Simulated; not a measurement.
SiC:
```cif
data_C3Si3
_chemical_formula_sum 'Si3 C3'
_space_group_name_H-M_alt 'P6222'
_space_group_IT_number 180
_space_group_name_Hall 'P 62 2 (0 0 4)'
_cell_length_a 3.08493
_cell_length_b 3.08493
_cell_length_c 7.06170
_cell_angle_alpha 90.000
_cell_angle_beta 90.000
_cell_angle_gamma 120.000
loop_
_atom_site_label
_atom_site_type_symbol
_atom_site_symmetry_multiplicity
_atom_site_Wyckoff_symbol
_atom_site_fract_x
_atom_site_fract_y
_atom_site_fract_z
_atom_site_occupancy
Si1 Si 3 d 0.50000 0.00000 0.50000 1
C1 C 3 c 0.50000 0.00000 0.00000 1
```

Relaxed at zero pressure with DFT-PBE with PAW potentials.

Problem. The volume is lowered by 9 % and shape and atoms relax at that volume. What pressure results, and how do the axes share the change?

Solution. 24.9 GPa; a -3.5 %, b -3.5 %, c -2.3 %; the energy rises by 63 meV/atom.

Problem. The gap sampled on the k-mesh is 0.87 eV before. And after?

Solution. 0.70 eV.

Problem. Give the new structure.

Solution. 
Space group P6₂22 (No. 180); a = b = 2.977 Å, c = 6.900 Å, α = β = 90.00°, γ = 120.00°

```tsv
atom	site	symmetry	x	y	z
Si	3d	222	0.5000	0.0000	0.5000
C	3c	222	0.5000	0.0000	0.0000
```

The phase is kept; no other phase was compared at this pressure.

Space group P6_222. The start of the workflow was typed in or built on a structure type; neither database checked (COD, Materials Project) lists it. It is not the phase usual at ambient conditions (space group No. 186, 216). The PBE relaxation kept the symmetry of its start; whether a distortion lowers the energy is not shown. Its formation energy is positive at this level, so the cell may be metastable or incomplete.

Potentials: the later of the program's two PAW sets.
